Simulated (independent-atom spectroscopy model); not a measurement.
Calculated: specular X-ray reflectivity by Parratt recursion with Névot-Croce roughness and Henke factors; no beam divergence or background; θ is the grazing angle of incidence, not 2θ. Photon energy 6930.3 eV (λ = 1.7890 Å).

Q: A film of Zr lies on Al₂O₃ (density 3.95 g/cm³, roughness 0.18 nm). What thickness, density and surface roughness give this curve?

(θ (°), log₁₀ R): (0.100, -0.02), (0.150, -0.03), (0.200, -0.04), (0.250, -0.06), (0.300, -0.09), (0.350, -0.20), (0.400, -0.53), (0.450, -1.23), (0.500, -1.42), (0.550, -1.47), (0.600, -1.77), (0.650, -2.17), (0.700, -2.23), (0.750, -2.17), (0.800, -2.29), (0.850, -2.59), (0.900, -2.84), (0.950, -2.77), (1.000, -2.71), (1.050, -2.83), (1.100, -3.09), (1.150, -3.30), (1.200, -3.22), (1.250, -3.14), (1.300, -3.21), (1.350, -3.45), (1.400, -3.67), (1.450, -3.60), (1.500, -3.49), (1.550, -3.52), (1.600, -3.72), (1.650, -3.96), (1.700, -3.93), (1.750, -3.80), (1.800, -3.79), (1.850, -3.94), (1.900, -4.18), (1.950, -4.23), (2.000, -4.09), (2.050, -4.03), (2.100, -4.13), (2.150, -4.36), (2.200, -4.49), (2.250, -4.36), (2.300, -4.26), (2.350, -4.31), (2.400, -4.51), (2.450, -4.69), (2.500, -4.61), (2.550, -4.48), (2.600, -4.48), (2.650, -4.63), (2.700, -4.85), (2.750, -4.85), (2.800, -4.70), (2.850, -4.65), (2.900, -4.75), (2.950, -4.96), (3.000, -5.06), (3.050, -4.92)

A: The curve was made with thickness 19.1 nm, density 5.62 g/cm³ and roughness 0.12 nm. In a fit the fringe spacing fixes the thickness, the fringe contrast, and the critical angle where the film's is the higher one, the density, and the decay at high angle the roughness. Three successive clear minima on this grid, from 2.45° to 3°, give λ/(2Δsin θ) ≈ 19 nm without a refraction correction.
